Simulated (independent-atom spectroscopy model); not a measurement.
Calculated thin-foil intensities (RBEB ionisation, xraylib yields and rates) for an ideal detector. Only a fixed set of main lines is modelled (Kα, Kβ; from Sc Lℓ, Lη, Lα, Lβ1-4,6,15, Lγ1-3; from Gd Mα and Mβ, which are rough), and Siegbahn partners within 80 eV are merged at their weighted mean. Lines under 0.5 % are left out. Conditions: 120 keV beam, spectrum up to 20 keV.

Task: Every element of the compound shows at least one peak. Which elements are present, and in what ratio?

```
energy (keV)  relative intensity
       0.678                 8.0
       0.693                 2.1
       0.776                90.7
       0.791                25.9
       0.866                 5.0
       1.405                36.4
       1.449                12.5
       6.151                 1.2
       6.925               100.0
       6.944                27.4
       7.649                13.5
       7.745                 2.3
       7.811                11.9
       7.939                 3.1
       8.189                 4.6
       9.088                 2.1
       9.412                 1.3
```

In this model the signal per atom, relative to the largest, is 0.785 for the peak at 6.925, 1.00 for the peak at 1.405.

Result: Er₂Co₇. Assignments: 0.678 Co Lℓ, 0.693 Co Lη, 0.776 Co Lα1,2, 0.791 Co Lβ1, 0.866 Co Lβ3,4, 1.405 Er Mα1,2, 1.449 Er Mβ, 6.151 Er Lℓ, 6.925 Co Kα1,2, 6.944 Er Lα1,2, 7.649 Co Kβ1,3, 7.745 Er Lβ4, 7.811 Er Lβ1, 7.939 Er Lβ3, 8.189 Er Lβ2,15, 9.088 Er Lγ1, 9.412 Er Lγ2,3. Intensity over signal per atom gives Co 100.0/0.785 ≈ 130, Er 36.4/1.00 ≈ 36, in the ratio 7 : 2.
